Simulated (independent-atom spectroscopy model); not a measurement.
**X-ray reflectivity of V / Pd / ZnSe / Ag / InP**

Model calculation of the specular X-ray reflectivity by Parratt recursion with Névot-Croce roughness and Henke factors; no beam divergence or background; θ is the grazing angle of incidence, not 2θ. Photon energy 8047.8 eV; layers from the top.

```csv
layer,density (g/cm³),thickness (nm),roughness of its top (nm)
V,5.4,2.64,0.21
Pd,11.15,31.7,0.81
ZnSe,5.09,6.51,0.25
Ag,9.2,20.6,0.32
InP,4.81,substrate,0.51
```

| θ (°) | log₁₀ R |
| --- | --- |
| 0.07 | -0.01 |
| 0.09 | -0.02 |
| 0.11 | -0.02 |
| 0.13 | -0.03 |
| 0.15 | -0.03 |
| 0.17 | -0.04 |
| 0.19 | -0.04 |
| 0.21 | -0.05 |
| 0.23 | -0.05 |
| 0.25 | -0.06 |
| 0.27 | -0.07 |
| 0.29 | -0.08 |
| 0.31 | -0.08 |
| 0.33 | -0.10 |
| 0.35 | -0.11 |
| 0.37 | -0.13 |
| 0.39 | -0.15 |
| 0.41 | -0.19 |
| 0.43 | -0.26 |
| 0.45 | -0.42 |
| 0.47 | -0.72 |
| 0.49 | -0.80 |
| 0.51 | -1.22 |
| 0.53 | -1.43 |
| 0.55 | -1.25 |
| 0.57 | -1.53 |
| 0.59 | -2.07 |
| 0.61 | -2.24 |
| 0.63 | -1.74 |
| 0.65 | -1.92 |
| 0.67 | -2.82 |
| 0.69 | -2.70 |
| 0.71 | -2.90 |
| 0.73 | -2.82 |
| 0.75 | -2.52 |
| 0.77 | -2.90 |
| 0.79 | -4.53 |
| 0.81 | -4.02 |
| 0.83 | -4.00 |
| 0.85 | -2.93 |

The reflectivity stays below one half from 0.45° on. Away from its ends the grid shows 5 minima deeper than 0.02 in log₁₀ R, and log₁₀ R is -2.9 at 0.85°. Above the critical angle this step would barely resolve the fastest fringes.
